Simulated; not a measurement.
# How far is this Li3Sb from the hull?

Method: DFT PBE, scalar-relativistic, plane waves, PAW. Settings: cutoff 420 eV, Γ-centred meshes spaced at most about 0.3 Å⁻¹ (2π included), Gaussian smearing. No spin polarisation.

The zero of energy is the elements' standard structures at the same level; no fitted shifts are applied.

These are static total energies at zero pressure. These runs have no spin–orbit coupling, which can matter for Sb.

The competitors are the elements and 3 reference phases of this chemical system (from databases or known types: Li2Sb, Li3Sb, LiSb3), relaxed at the same level; other known phases may be missing.

The candidate was reached from: Sb3Au type (Im-3m).

```cif
data_structure
_symmetry_space_group_name_H-M 'Im-3m'
_symmetry_Int_Tables_number 229
_cell_length_a 5.5152
_cell_length_b 5.5152
_cell_length_c 5.5152
_cell_angle_alpha 90.000
_cell_angle_beta 90.000
_cell_angle_gamma 90.000
_cell_volume 167.76
loop_
_atom_site_label
_atom_site_type_symbol
_atom_site_symmetry_multiplicity
_atom_site_Wyckoff_symbol
_atom_site_fract_x
_atom_site_fract_y
_atom_site_fract_z
_atom_site_occupancy
Li1 Li 6 b 0.50000 0.00000 0.00000 1
Sb1 Sb 2 a 0.00000 0.00000 0.00000 1
```

Problem. Is it stable, and against what?

Solution. Not the lowest form: another structure of the same formula lies lower. Its formation energy is -0.326 eV/atom. The lowest competing phase at this composition is this:

| phase | space group | source | share of atoms | ΔE_f (eV/atom) |
| --- | --- | --- | --- | --- |
| Li3Sb | Fm-3m (No. 225) | COD | 1.0000 | -0.644 |

The candidate lies 0.32 eV/atom above this phase. The candidate matches no cell in the subsets of the Crystallography Open Database and the Materials Project at hand. The margin is far too high for a likely synthesis.
